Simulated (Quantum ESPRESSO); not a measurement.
```yaml
crystal:
  lattice:
    - [-2.28788, 2.28788, 5.10906]
    - [2.28788, -2.28788, 5.10906]
    - [2.28788, 2.28788, -5.10906]
  atoms:
    - { symbol: Li, position: [0.25000, 0.75000, 0.50000] }
    - { symbol: Li, position: [0.50000, 0.50000, 0.00000] }
    - { symbol: Al, position: [0.75000, 0.25000, 0.50000] }
    - { symbol: Al, position: [0.00000, 0.00000, 0.00000] }
    - { symbol: H, position: [0.58044, 0.50765, 0.42003] }
    - { symbol: H, position: [0.25765, 0.33762, 0.42721] }
    - { symbol: H, position: [0.08762, 0.16041, 0.57997] }
    - { symbol: H, position: [0.91041, 0.83044, 0.57279] }
    - { symbol: H, position: [0.16956, 0.74235, 0.07997] }
    - { symbol: H, position: [0.49235, 0.91238, 0.07279] }
    - { symbol: H, position: [0.66238, 0.08959, 0.92003] }
    - { symbol: H, position: [0.83959, 0.41956, 0.92721] }
```
The geometry is a computed Materials Project entry, not a measured one. It is LiAlH4 in I4₁/a; whether this form has been observed was not checked. Stability against distortions was not tested.

A lattice sum over point charges, one formal value an element (Li +1, Al +3, H -1), with no Sternheimer factor, costs far less than a self-consistent run. Taken along the main axis of each site's self-consistent tensor, it gives:

```json
[
 {"site": "Al (atoms 3, 4)", "V along that axis, point charges (a.u.)": "0.024"},
 {"site": "H (atoms 5, 6, 7, 8, 9, 10, …)", "V along that axis, point charges (a.u.)": "0.165"}
]
```

Question: How do the values of a PBE PAW density (pw.x of a modified build of Quantum ESPRESSO, JTH datasets) with the all-electron reconstruction of Petrilli and co-workers compare?

Answer: 
```
site  Vzz, PAW (a.u.)  PAW over point charges
----  ---------------  ----------------------
Al              0.148                     6.3
H               0.086                     0.5
```
  Cores are frozen. Against all-electron runs on small test molecules, this scheme's |Vzz| missed by −7 % on Al, −3 to +1 % on H.
